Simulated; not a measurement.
GdGa (Cmcm): spiral energies by the generalised Bloch theorem

```
Gd Ga
1.0
     2.12719   -5.53810    0.00000
     2.12719    5.53810    0.00000
     0.00000    0.00000    4.14298
Gd Ga
2 2
Direct
  0.64407 0.35593 0.75000
  0.35593 0.64407 0.25000
  0.93033 0.06967 0.75000
  0.06967 0.93033 0.25000
```

Geometry: a structure from the Materials Project; nothing is relaxed.

Functional, mesh and filling: PBE, 6×6×8 k mesh, Fermi–Dirac smearing of 0.05 eV. PAW means the program on its default frozen-core files. Site moments are integrated in spheres about the atoms. Start moments (μB): Gd1 7.1, Gd2 7.1.

Flat spirals without spin–orbit coupling: moments start in the xy plane and turn about z by q·R from cell to cell, and their directions inside a cell are free. q runs from Γ to Z = (0.000, 0.000, 0.500) in reciprocal cell vectors. Energies count from each method's run at q = 0. Each q is a vector of the k mesh, and the mesh is shifted by q/2 where needed, so that both spin components are sampled on the same points as at q = 0. In the program a GGA is taken by the program's default for non-collinear spins.

**Question.** Where along the line is the energy lowest?

**Answer.** q = 0 is the lowest point of the line, so the state at q = 0 is stable against these spirals.
```json
{"fraction of Γ–Z": "0.000", "|q| (1/Å)": "0.000", "ΔF PAW (meV/cell)": "0.0", "largest moment, PAW (μB)": "7.13"}
{"fraction of Γ–Z": "0.250", "|q| (1/Å)": "0.190", "ΔF PAW (meV/cell)": "+8.7", "largest moment, PAW (μB)": "7.13"}
{"fraction of Γ–Z": "0.500", "|q| (1/Å)": "0.379", "ΔF PAW (meV/cell)": "+33.6", "largest moment, PAW (μB)": "7.12"}
{"fraction of Γ–Z": "0.750", "|q| (1/Å)": "0.569", "ΔF PAW (meV/cell)": "+57.7", "largest moment, PAW (μB)": "7.10"}
{"fraction of Γ–Z": "1.000", "|q| (1/Å)": "0.758", "ΔF PAW (meV/cell)": "+69.0", "largest moment, PAW (μB)": "7.08"}
```

Without U a semilocal functional puts the f levels too near the Fermi level, which can change moments and the order of magnetic states; site and cell moments are spin moments. Spin–orbit coupling is left out although heavy atoms are present. With open f shells a run can end in a state that isn't the lowest. 

Cost: 5 timed runs behind this (inputs of 4 atoms) needed 82 s to 1.7 min of wall time each (median 95 s), on 2 threads of Intel Xeon 6975P-C (Granite Rapids). Launch command: `dft run input.yaml --threads 2 --pin off --max-ram 6144MiB --backend cpu --events-out ev --progress --plain --runs-dir out`. The hosts were shared, so the times are rough. The program was a development build.
